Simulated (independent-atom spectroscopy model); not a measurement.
## X-ray reflectivity of ZnO / SnO₂ / SiO₂

Model calculation of the specular X-ray reflectivity by Parratt recursion with Névot-Croce roughness and Henke factors; no beam divergence or background; θ is the grazing angle of incidence, not 2θ. Photon energy 8047.8 eV; layers from the top.

| layer | density (g/cm³) | thickness (nm) | roughness of its top (nm) |
| --- | --- | --- | --- |
| ZnO | 5.49 | 1.67 | 0.56 |
| SnO₂ | 6.17 | 45.4 | 0.17 |
| SiO₂ | 2.2 | substrate | 0.71 |

```tsv
θ (°)	log₁₀ R
0.07	-0.01
0.09	-0.01
0.11	-0.02
0.13	-0.02
0.15	-0.02
0.17	-0.03
0.19	-0.03
0.21	-0.04
0.23	-0.05
0.25	-0.06
0.27	-0.07
0.29	-0.09
0.31	-0.13
0.33	-0.23
0.35	-0.51
0.37	-0.70
0.39	-1.05
0.41	-0.98
0.43	-1.32
0.45	-1.48
0.47	-1.32
0.49	-1.61
0.51	-1.97
0.53	-1.68
0.55	-1.71
0.57	-2.16
0.59	-2.25
0.61	-1.95
0.63	-2.05
0.65	-2.53
0.67	-2.55
0.69	-2.23
0.71	-2.31
0.73	-2.77
0.75	-2.90
0.77	-2.52
0.79	-2.52
0.81	-2.91
0.83	-3.28
0.85	-2.85
0.87	-2.73
0.89	-2.99
0.91	-3.55
0.93	-3.23
0.95	-2.97
0.97	-3.09
0.99	-3.60
1.01	-3.69
1.03	-3.27
1.05	-3.23
1.07	-3.57
1.09	-4.10
1.11	-3.65
1.13	-3.44
1.15	-3.60
1.17	-4.15
1.19	-4.14
1.21	-3.72
1.23	-3.70
1.25	-4.06
```

The reflectivity stays below one half from 0.35° on. Away from its ends the grid shows 11 minima deeper than 0.02 in log₁₀ R, and log₁₀ R is -4.1 at 1.25°.
